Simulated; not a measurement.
Computed with an electronic-structure code, DFT PBE, scalar-relativistic, plane waves, PAW. All cells share a 420 eV cutoff and Γ-centred k meshes spaced at most about 0.3 Å⁻¹ (about 0.25 or finer for metals, 2π included). No spin polarisation in the final relaxations.

All energies are static (0 K, no zero-point motion). Lower structures may exist.

**Question.** Which of these relaxed structures of Ca3GeN is the lowest in energy?
A.

```
Ca Ge N
1.0
     4.81737    0.00000    0.00000
     0.00000    4.81737    0.00000
     0.00000    0.00000    4.81737
Ca Ge N
3 1 1
Cartesian
  0.0000 2.4087 2.4087
  2.4087 0.0000 2.4087
  2.4087 2.4087 0.0000
  0.0000 0.0000 0.0000
  2.4087 2.4087 2.4087
```

B.

```
Ca Ge N
1.0
     4.47173    0.00000    0.00000
     0.00000    4.47173    0.00000
     0.00000    0.00000    7.62237
Ca Ge N
3 1 1
Direct
  0.00000 0.00000 0.43044
  0.00000 0.50000 0.05008
  0.50000 0.00000 0.05008
  0.00000 0.00000 0.78946
  0.50000 0.50000 0.17453
```

C.

```
Ca Ge N
1.0
     3.84417    0.00000    0.00000
    -1.92208    3.32915    0.00000
     0.00000    0.00000   10.58919
Ca Ge N
3 1 1
Direct
  0.00000 0.00000 0.31430
  0.66667 0.33333 0.00000
  0.00000 0.00000 0.68570
  0.33333 0.66667 0.50000
  0.66667 0.33333 0.50000
```

**Answer.** A. It has the antiperovskite type, space group Pm-3m (No. 221); the next, C, with space group P-6m2 (No. 187), lies 0.74 eV/atom higher. Counting Ge or N atoms around Ca (for each partner element, those within 1.25 times its shortest distance or 1.15 times the sum of covalent radii, where it is the nearest in units of that sum or under 1.3; a plus sign parts groups by distance over the sum of covalent radii; the shortest distance is added where it exceeds 1.18 times the sum of covalent radii; a slash parts the counts of unlike sites), the lowest has Ca 2+4 and the next has Ca 3+3/6+6 from 5.7 Å.

A magnetic state wasn't ruled out in cells without spin, among them Pm-3m, P-6m2, P4mm. The Pm-3m cell at 22.4 Å³/atom was relaxed from a cell as deposited in COD. With atoms moved at random, Pm-3m came back. Other cells relaxed within their symmetry can be saddle points. Some types were kept out of the candidates beforehand, so the set may lack a known form.

Time and hardware: 3 of the runs behind this (PBE cell relaxation; inputs of 5 atoms) took 11 to 64 s of wall time each, on one thread of AMD EPYC 9R45 (Zen 5). Launch command: `dft run input.yaml --threads 1 --pin off --max-ram 2560MiB --backend cpu --events-out ev --progress --plain --runs-dir out`. The hosts were shared, so the times are rough. The program was a development build.
